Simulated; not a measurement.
Input:

Input:
```yaml
crystal:
  lattice:
    - [8.079904935, 0.0, 0.0]
    - [-4.0399524675, 6.9974029338, 0.0]
    - [0.0, 0.0, 5.6191272624]
  atoms:
    - { symbol: Zr, position: [0.0, 0.745370346, 0.75] }
    - { symbol: Zr, position: [0.0, 0.254629654, 0.25] }
    - { symbol: Zr, position: [0.254629654, 0.0, 0.25] }
    - { symbol: Zr, position: [0.745370346, 0.0, 0.75] }
    - { symbol: Zr, position: [0.254629654, 0.254629654, 0.75] }
    - { symbol: Zr, position: [0.745370346, 0.745370346, 0.25] }
    - { symbol: Zr, position: [0.3333333333, 0.6666666667, 0.5] }
    - { symbol: Zr, position: [0.6666666667, 0.3333333333, 0.5] }
    - { symbol: Zr, position: [0.6666666667, 0.3333333333, 0.0] }
    - { symbol: Zr, position: [0.3333333333, 0.6666666667, 0.0] }
    - { symbol: Ge, position: [0.3875985133, 0.0, 0.75] }
    - { symbol: Ge, position: [0.6124014867, 0.0, 0.25] }
    - { symbol: Ge, position: [0.3875985133, 0.3875985133, 0.25] }
    - { symbol: Ge, position: [0.6124014867, 0.6124014867, 0.75] }
    - { symbol: Ge, position: [0.0, 0.3875985133, 0.75] }
    - { symbol: Ge, position: [0.0, 0.6124014867, 0.25] }
kpoints:
  mp_grid: { grid: [6, 6, 7] }
hamiltonian:
  xc: r2scan
  pseudopotentials: { kind: paw }
scf:
  occupations: { method: gaussian, width: 0.05 }
relax:
  f_tol: 0.01
  max_steps: 60
  cell: { stress_tol: 0.015 }
output: { eigenvalues: true }
```

Output (shortened):

```
Pseudopotential: Zr, paw, valence charge 12
Pseudopotential: Ge, paw, valence charge 14
Functional definition: r2SCAN
Crystal: 16 atoms, lattice volume = 317.696 Å³
Basis set: ecut = 500 eV, 8055 PW (Γ), exchange–correlation on 240×240×180 points (64 copies of the dense FFT grid, shifted against one another)
Bands: 123, of which v1, the nominal top of the filled ones, is band 102 counted from 1 (101 counted from 0)
Symmetry: 24 space group operations
Space group: P63/mcm (ITA 193), of the structure as read, at distance tolerance 6.8e-5 Å
k-points: 28 of 252
SCF 1 converged in 9 iterations: F = -67781.766897 eV  dr2 = 1.18e-8
relax step   1: F+E_penalty+E_count = -67781.76689654 eV  Δ(F+E_penalty+E_count) = +0.000e0 eV  max|allowed force component| = 4.733e-2 eV/Å  Δτ_max = 0.0000 Å  P = +0.095 GPa  Ω = 317.696 Å³  (9 SCF iters, dr2 threshold 1.00e-7 eV, accepted)
Crystal: 16 atoms, lattice volume = 317.801 Å³
Basis set: ecut = 500 eV, 8067 PW (Γ), exchange–correlation on 240×240×180 points (64 copies of the dense FFT grid, shifted against one another)
SCF 2 converged in 7 iterations: F = -67781.762153 eV  dr2 = 1.70e-8
relax step   2: F+E_penalty+E_count = -67781.76215299 eV  Δ(F+E_penalty+E_count) = +4.744e-3 eV  max|allowed force component| = 1.256e-1 eV/Å  Δτ_max = 0.0197 Å  P = -0.128 GPa  Ω = 317.801 Å³  energy of the carried Pulay correction = -5.469e-5 eV  (7 SCF …
Crystal: 16 atoms, lattice volume = 317.828 Å³
Basis set: ecut = 500 eV, 8079 PW (Γ), exchange–correlation on 240×240×180 points (64 copies of the dense FFT grid, shifted against one another)
SCF 3 converged in 11 iterations: F = -67781.767868 eV  dr2 = 2.45e-12
relax step   3: F+E_penalty+E_count = -67781.76786764 eV  Δ(F+E_penalty+E_count) = -9.711e-4 eV  max|allowed force component| = 2.580e-3 eV/Å  Δτ_max = 0.0051 Å  P = -0.013 GPa  Ω = 317.828 Å³  energy of the carried Pulay correction = -6.849e-5 eV  (11 SCF iters, accepted)
Crystal: 16 atoms, lattice volume = 317.828 Å³
SCF 4 converged in 4 iterations: F = -67781.767938 eV  dr2 = 5.64e-12
relax step   4: F+E_penalty+E_count = -67781.76793782 eV  Δ(F+E_penalty+E_count) = -7.019e-5 eV  max|allowed force component| = 2.576e-3 eV/Å  Δτ_max = 0.0000 Å  P = -0.013 GPa  Ω = 317.828 Å³  stress off target by 1.46e-2 GPa  SCF on the basis re-selected at …
SCF converged after 4 iterations
Stability not checked: this state was not tested for a lower state beside it, because too few of the mixer's solves of this state at the end of the SCF gave a …
Free energy (F): -67781.767938 eV
Harris-Foulkes:  -67781.767938 eV  (|F-HF|=1.46e-11)
Internal energy: -67781.755417 eV  (E = F + TS)
E sigma→0 (E₀):  -67781.761677 eV
Entropy (-TS):   -0.012521 eV (-0.783 meV/atom)
Fermi energy:    14.203363 eV
--- Per-component energies (eV) ---
  E_band       = -1476.071464
  E_kinetic    = 4003.604838
  E_local      = -19594.296214  (includes V_loc(G=0)·N_el)
  E_nonlocal   = 3313.799812
  E_hartree    = 7975.218450
  E_xc         = -1981.548052
  E_vxc        = -2531.653657  (∫ρ·V_xc dr)
  E_paw        = -41915.248294  (= ΣΔE_a)
  E_vpaw       = -2765.312590  (= ΣTr[D̂ρ^β])
  E_aug_tail   = 0.000192  (compensation charges beyond the density's cutoff)
  E_vtau       = 147.349446  (kinetic-family band-sum trace: ∫τ·v_τ [+ j·A + Jᵃ·Aᵃ] dr)
  E_ewald      = -19575.124138
  E_core_change = -8.162011  (= ΣΔE_core)
  E_smearing   = -0.012521  (= −TS)
  E_closure    = 0.000000  (closes the sum)
  Σ components = -67781.767938   (vs F -67781.767938, Δ=0.00e0)
--- Forces (eV/Å), atoms counted from 1 ---
  atom   1  Zr     0.00009743    -0.00016875     0.00000000
  atom   2  Zr    -0.00009743     0.00016875     0.00000000
  atom   3  Zr     0.00019486     0.00000000     0.00000000
  atom   4  Zr    -0.00019486     0.00000000     0.00000000
  atom   5  Zr     0.00009743     0.00016875     0.00000000
  atom   6  Zr    -0.00009743    -0.00016875     0.00000000
  atom   7  Zr     0.00000000     0.00000000     0.00000000
  atom   8  Zr     0.00000000     0.00000000     0.00000000
  atom   9  Zr     0.00000000     0.00000000     0.00000000
  atom  10  Zr     0.00000000     0.00000000     0.00000000
  atom  11  Ge    -0.00257635     0.00000000     0.00000000
  atom  12  Ge     0.00257635     0.00000000     0.00000000
  atom  13  Ge    -0.00128818    -0.00223119     0.00000000
  atom  14  Ge     0.00128818     0.00223119     0.00000000
  atom  15  Ge     0.00128818    -0.00223119     0.00000000
  atom  16  Ge    -0.00128818     0.00223119     0.00000000
  max |Σ_I F_I| component: 3.47e-18 eV/Å
--- Stress (GPa, compression-positive) ---
       -0.012328       0.000000       0.000000
        0.000000      -0.012328       0.000000
        0.000000       0.000000      -0.014564
  P = ⅓ Tr σ = -0.0131 GPa (-0.131 kbar)
--- Band table (eV; the first three rows and the last of 28) ---
  k-point 0: bands = ["-36.5371", "-36.5152", "-36.5152", "-36.4980", "-36.4969", "-36.4969", "-35.8957", "-35.8945", "-35.6728", "-35.6724", "-14.1313", "-14.1064", "-14.0454", "-13.9886", "-13.9606", "-13.9606", "-13.9517", "-13.9517", "-13.8928", …
  k-point 1: bands = ["-36.5351", "-36.5143", "-36.5143", "-36.4999", "-36.4978", "-36.4978", "-35.8849", "-35.8838", "-35.6841", "-35.6837", "-14.0839", "-14.0397", "-14.0240", "-14.0022", "-14.0022", "-13.9882", "-13.9167", "-13.9167", "-13.9004", …
  k-point 2: bands = ["-36.5296", "-36.5117", "-36.5117", "-36.5053", "-36.5004", "-36.5004", "-35.8546", "-35.8537", "-35.7155", "-35.7154", "-14.0351", "-14.0282", "-14.0282", "-13.9884", "-13.9646", "-13.9646", "-13.9365", "-13.8803", "-13.8563", …
  k-point 27: bands = ["-36.5206", "-36.5124", "-36.5086", "-36.5086", "-36.5044", "-36.5044", "-35.8101", "-35.8101", "-35.7606", "-35.7606", "-14.0141", "-13.9999", "-13.9986", "-13.9986", "-13.9787", "-13.9787", "-13.8982", "-13.8517", "-13.8517", …
--- Relaxed structure (3 steps of the walk, 2 accepted, 1 SCFs on fresh bases) ---
  F+E_penalty+E_count = -67781.76793782 eV   max|allowed force component| = 2.576e-3 eV/Å   (the final SCF, on the basis selected at the relaxed cell)
  cell:  # Å, volume = 317.8279 Å³
    - [8.084565355269387, 0.0, 0.0]
    - [-4.042282677634693, 7.001438976218855, 0.0]
    - [0.0, 0.0, 5.614978357363829]
  atoms:
    - { symbol: Zr, position: [0.0, 0.7460067197070183, 0.7500000000000001] }
    - { symbol: Zr, position: [0.0, 0.25399328029298174, 0.25] }
    - { symbol: Zr, position: [0.25399328029298174, 0.0, 0.25] }
    - { symbol: Zr, position: [0.7460067197070183, 0.0, 0.7500000000000001] }
    - { symbol: Zr, position: [0.25399328029298174, 0.25399328029298174, 0.7500000000000001] }
    - { symbol: Zr, position: [0.7460067197070183, 0.7460067197070183, 0.25] }
    - { symbol: Zr, position: [0.33333333333333337, 0.6666666666666669, 0.5] }
    - { symbol: Zr, position: [0.6666666666666667, 0.33333333333333337, 0.5] }
    - { symbol: Zr, position: [0.6666666666666667, 0.33333333333333337, 0.0] }
    - { symbol: Zr, position: [0.33333333333333337, 0.6666666666666669, 0.0] }
    - { symbol: Ge, position: [0.3874810085897305, 0.0, 0.7500000000000001] }
    - { symbol: Ge, position: [0.6125189914102696, 0.0, 0.25] }
    - { symbol: Ge, position: [0.38748100858973045, 0.38748100858973045, 0.25] }
    - { symbol: Ge, position: [0.6125189914102696, 0.6125189914102696, 0.7500000000000001] }
    - { symbol: Ge, position: [-2.775713399443027e-17, 0.38748100858973045, 0.7500000000000001] }
    - { symbol: Ge, position: [0.0, 0.6125189914102696, 0.25] }
```

Cost: roughly 8 core-minutes on shared cores.

Space group P6_3/mcm. The workflow started from a Materials Project entry (that database holds measured and hypothetical structures alike); the Crystallography Open Database copy checked does not list it. Its standing as an ambient phase is unchecked. Symmetry was held in the r²SCAN relaxation; its stability against distortions is not shown here. No spin polarisation was allowed. Scalar-relativistic: spin–orbit coupling is off unless named, which matters more the heavier the elements.

Potentials: the later of the program's two PAW sets.

The program is a plane-wave DFT code.
